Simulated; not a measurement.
HfBrN (Pmmn), relaxed with r²SCAN (plane waves, PAW): a = 3.5686 Å, b = 4.1098 Å, c = 8.9839 Å, α = 90.00°, β = 90.00°, γ = 90.00°.

| Item | Value |
|---|---|
| gap (eV) | 2.52 |
| ΔH_f (eV/atom) | -1.90 |

**Question.** The same phase is relaxed and computed with r²SCAN+D4 in the same code. What are the cell and these values now?

**Answer.** a = 3.5621 Å, b = 4.1016 Å, c = 8.7809 Å, α = β = γ = 90.00°.

* **gap (eV)**: 2.52
* **ΔH_f (eV/atom)**: -1.92

Standing as an ambient phase not checked: HfBrN, Pmmn (Hf on 2b, Br on 2a, N on 2a). Weakly bound layers, chains or molecules computed without a dispersion correction, so cells and soft constants are ill determined: HfBrN, Pmmn (Hf on 2b, Br on 2a, N on 2a) with r²SCAN. All cells were relaxed under the symmetry of their starts (and spin orders); stability against distortions was not tested throughout. Rows with no word on spin ran without spin polarisation. Spin–orbit coupling is left out wherever it is not named.

Potentials: the later of the program's two PAW sets.

The program is a plane-wave DFT code.

Formation energies count from the lowest solids of the elements computed at the same level, not from gases.
